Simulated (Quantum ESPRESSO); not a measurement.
```
BeBr2
1.0
   -2.83790     5.23716     2.83428
    2.83790    -5.23716     2.83428
    2.83790     5.23716    -2.83428
Be Br
2 4
Direct
  0.25000   0.25000   0.00000
  0.75000   0.75000   0.00000
  0.11342   0.20961   0.32302
  0.88658   0.79039   0.67698
  0.38658   0.70961   0.09619
  0.61342   0.29039   0.90381
```
The cell was made here from a computed Materials Project entry: strained by +2 % along the third axis of the standard frame and by -1 % across it, atoms relaxed (PBE without dispersion, pw.x of a modified build of Quantum ESPRESSO, symmetry kept). The parent is BeBr2 in Ibam; whether this form has been observed was not checked. Stability against distortions was not tested.

A lattice sum over point charges, one formal value an element (Be +2, Br -1), with no Sternheimer factor, costs far less than a self-consistent run. Taken along the main axis of each site's self-consistent tensor, it gives:

```
site                   V along that axis, point charges (a.u.)
---------------------  ---------------------------------------
Br (atoms 3, 4, 5, 6)                                   -0.053
```

Task: How do the values of a PBE PAW density (pw.x of Quantum ESPRESSO, JTH datasets) with the all-electron reconstruction of Petrilli and co-workers compare?

Result: 
```json
[
 {"site": "Br", "Vzz, PAW (a.u.)": "-2.348", "PAW over point charges": "45"}
]
```
  Cores are frozen. Against all-electron runs on small test molecules, this scheme's |Vzz| missed by −5 % on Br.
